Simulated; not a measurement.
Input:

YN:
```xyz
2
Lattice="0.0000 2.4479 2.4479 2.4479 0.0000 2.4479 2.4479 2.4479 0.0000" Properties=species:S:1:pos:R:3 pbc="T T T"
Y      2.4479     2.4479     2.4479
N      0.0000     0.0000     0.0000
```

This is the r²SCAN-relaxed structure.

**Question.** All from the unnamed program at the r²SCAN level (PAW), unless another level is named. Give the valence-band maximum.

**Answer.** at Γ.

**Question.** Give the weight of the conduction-edge state by species (Voronoi cells).

**Answer.** Y 67 %, N 33 %.

**Question.** And the conduction-band minimum?

**Answer.** at X (3 equivalent valleys).

Space group Fm-3m (rock salt). Symmetry was held in the r²SCAN relaxation. No spin polarisation was allowed. Spin–orbit coupling is left out wherever it is not named.

Potentials: the later of the program's two PAW sets.
